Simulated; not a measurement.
Trial inputs on CuSi4P3

The reference input for the program (plane-wave DFT with PAW):

```yaml
crystal:
  lattice:
    - [1.935786925, 1.1176271022, 11.5543338505]
    - [-1.935786925, 1.1176271022, 11.5543338505]
    - [0.0, -2.2352542045, 11.5543338505]
  atoms:
    - { symbol: Si, position: [0.750581, 0.750581, 0.750581] }
    - { symbol: Si, position: [0.498011, 0.498011, 0.498011] }
    - { symbol: Si, position: [0.25024, 0.25024, 0.25024] }
    - { symbol: Si, position: [0.063148, 0.063148, 0.063148] }
    - { symbol: Cu, position: [0.994498, 0.994498, 0.994498] }
    - { symbol: P, position: [0.816408, 0.816408, 0.816408] }
    - { symbol: P, position: [0.563229, 0.563229, 0.563229] }
    - { symbol: P, position: [0.313885, 0.313885, 0.313885] }
basis:
  ecutwfc: 420
kpoints:
  mp_grid: { grid: [6, 6, 6] }
hamiltonian:
  xc: pbe
scf:
  occupations: { method: gaussian, width: 0.1 }
output:
  forces: true
  stress: true
  eigenvalues: true
```

Command:

```bash
dft run input.yaml --threads 2 --pin off --max-ram 2662MiB --backend cpu --events-out ev --progress --plain --runs-dir out
```

The run converges in 10 SCF iterations on 32 irreducible k-points: pressure 0.65 GPa, largest force 0.722 eV/Å, no gap.

The inputs are trials, many of them unsound on purpose. Their numbers show the effect of the settings and aren't properties of the material. Each trial's input is given as a difference from the reference's; energies are extrapolated to zero smearing where there is one, and pressure is positive in compression.

Trial 1:

```diff
 kpoints:
-  mp_grid: { grid: [6, 6, 6] }
+  mp_grid: { kspacing: 1.4 }
 scf:
+  lower_state_search: standard
+  eigensolver: { kind: davidson }
+  max_iter: 91
```

The run converges in 10 SCF iterations on 4 irreducible k-points: energy 249 meV per atom above the reference, pressure 2.59 GPa, largest force 1.221 eV/Å, no gap.

Trial 2:

```diff
 basis:
-  ecutwfc: 420
+  ecutwfc: -300
+  ecutrho_ratio: 4
 hamiltonian:
-  xc: pbe
+  xc: lda
+  dispersion: d3bjatm
 scf:
-  occupations: { method: gaussian, width: 0.1 }
+  occupations: { method: tetrahedron }
+  max_iter: 55
```

The program refuses the input:

```text
Error: invalid value for `basis.ecutwfc`: must be finite and > 0; got -300 eV
```

Trial 3 (volume scaled):

```diff
 crystal:
   lattice:
-    - [1.935786925, 1.1176271022, 11.5543338505]
-    - [-1.935786925, 1.1176271022, 11.5543338505]
-    - [0.0, -2.2352542045, 11.5543338505]
+    - [2.1234833621, 1.2259936907, 12.6746572024]
+    - [-2.1234833621, 1.2259936907, 12.6746572024]
+    - [0.0, -2.4519873814, 12.6746572024]
 kpoints:
-  mp_grid: { grid: [6, 6, 6] }
+  mp_grid: { kspacing: 1.1 }
 scf:
+  convergence: { dr2_threshold: "1e-2 eV" }
```

The run converges in 6 SCF iterations on 4 irreducible k-points: energy 454 meV per atom above the reference, pressure -10.18 GPa, largest force 0.634 eV/Å, no gap. It warns that the SCF threshold is loose for the forces; that not every printed level is settled; that the SCF threshold is loose for the stress.

Trial 4:

```diff
-basis:
-  ecutwfc: 420
+basis: {}
 kpoints:
-  mp_grid: { grid: [6, 6, 6] }
+  mp_grid: { grid: [3, 3, 3] }
 hamiltonian:
-  xc: pbe
+  xc: lda
+  hubbard: { sites: [{ species: Cu, l: d, u_eff: 1.4 }] }
 scf:
-  occupations: { method: gaussian, width: 0.1 }
+  occupations: { method: tetrahedron }
+  n_extra_bands: 3
```

The run converges in 12 SCF iterations on 6 irreducible k-points: pressure -3.29 GPa, largest force 0.284 eV/Å, no gap. It warns that the printed bands weren't solved further after the SCF; that the count of filled bands differs between k-points; that forces and stress under tetrahedra may miss the energy's slope. Under a U the state reached may not be the lowest.

Trial 5:

```diff
 basis:
-  ecutwfc: 420
+  ecutwfc: "8 Ha"
 kpoints:
-  mp_grid: { grid: [6, 6, 6] }
+  mp_grid: { grid: [6, 3, 3] }
 scf:
-  occupations: { method: gaussian, width: 0.1 }
+  occupations: { method: methfessel_paxton, width: "0.01 Ry" }
+accuracy: medium
```

The run converges in 9 SCF iterations on 20 irreducible k-points: energy 1.24 eV per atom above the reference, pressure 1.15 GPa (unreliable at so low a cutoff), largest force 0.545 eV/Å (unreliable too), no gap. It warns that the cutoff lies under the recommended one, 420 eV for these potentials; that the mesh lowers the symmetry.

Trial 6:

```diff
 kpoints:
-  mp_grid: { grid: [6, 6, 6] }
+  mp_grid: { kspacing: 1.4 }
+  band_path: { path: [[0, 0, 0], [0.5, 0, 0], [0.5, 0.5, 0.5]], npoints: 8 }
 scf:
-  occupations: { method: gaussian, width: 0.1 }
+  occupations: { method: cold, width: "0.01 Ry" }
+  max_iter: 80
+  convergence: { dr2_threshold: "1e-11 eV" }
```

The run converges in 15 SCF iterations on 4 irreducible k-points: energy 249 meV per atom above the reference, pressure 2.62 GPa, largest force 1.203 eV/Å, no gap.

Trial 7 (one atom moved):

```diff
 crystal:
   atoms:
-    - { symbol: P, position: [0.563229, 0.563229, 0.563229] }
+    - { symbol: P, position: [0.577653602, 0.577653602, 0.577653602] }
 kpoints:
-  mp_grid: { grid: [6, 6, 6] }
+  mp_grid: { grid: [3, 3, 3] }
```

The run converges in 10 SCF iterations on 6 irreducible k-points: energy 132 meV per atom above the reference, pressure 2.12 GPa, largest force 2.699 eV/Å, no gap.

Trial 8:

```diff
 kpoints:
-  mp_grid: { grid: [6, 6, 6] }
+  mp_grid: { kspacing: 1.2 }
 hamiltonian:
-  xc: pbe
+  xc: pw92
 scf:
+  convergence: { dr2_threshold: "1e-7 eV" }
```

The run converges in 10 SCF iterations on 4 irreducible k-points: pressure -1.90 GPa, largest force 1.192 eV/Å, no gap. It warns that the SCF threshold is loose for the stress.

Wall times with 8 atoms in the input, where recorded: LDA single point, 4.7 s; PBE single point (6 runs), 4.9 to 31 s each; LDA+U single point, 11 s. They ran on 2 threads (processor not recorded). The times give a sense of scale, and aren't a controlled comparison. The program was a development build.
